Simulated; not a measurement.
Here is the system:

BAs in space group P6_222 (No. 180; B on 3d, As on 3c), a = 3.4291 Å, b = 3.4291 Å, c = 7.4029 Å, α = 90.00°, β = 90.00°, γ = 120.00°.

This is the PBEsol-relaxed structure.

Question: All from PBEsol in a plane-wave PAW code, unless another level is named. Predict the static dielectric constant ε0 (ions relaxed, cell fixed).

Answer: 15.4 (xx = yy), 17.3 (zz).

Question: Next, the Born charges (a third of the trace)?

Answer: B -0.25, As +0.25 e.

The start of the workflow was typed in or built on a structure type; neither database checked (COD, Materials Project) lists it. It is not the phase usual at ambient conditions (space group No. 216). The cell was relaxed with PBEsol under the symmetry of its start; of distortions, only those at the zone centre were tested. Its formation energy is positive at this level, so the cell may be metastable or incomplete. Scalar-relativistic: spin–orbit coupling is off unless named, which matters more the heavier the elements.

Potentials: the later of the program's two PAW sets.
